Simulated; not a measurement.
Crystals of one structure type (rock salt), relaxed and computed with LDA in a plane-wave PAW code.

```tsv
crystal	a (Å)	ΔH_f (eV/atom)	G_Hill (GPa)	K_Hill (GPa)	highest Γ mode, no LO–TO term (cm⁻¹)	Θ_D (K)
ScC	4.591	-0.22	85.0	175	447	675
ZrC	4.641	-0.92	177	247	451	720
NbC	?	?	?	?	?	?
HfC	4.572	-1.01	198	262	464	556
WC	4.322	0.20	187	405	425	525
```

Problem. Complete the blanks.

Solution. 
- NbC, a (Å): 4.427
- NbC, ΔH_f (eV/atom): -0.62
- NbC, G_Hill (GPa): 224
- NbC, K_Hill (GPa): 333
- NbC, highest Γ mode, no LO–TO term (cm⁻¹): 551
- NbC, Θ_D (K): 787

Not the usual ambient phase: WC, rock salt. Standing as an ambient phase not checked: ScC, rock salt. All cells were relaxed under the symmetry of their starts (and spin orders); stability against distortions was not tested throughout. Rows with no word on spin ran without spin polarisation. Spin–orbit coupling is left out wherever it is not named.

Potentials: the later of the program's two PAW sets.

Formation energies count from the lowest solids of the elements computed at the same level, not from gases.
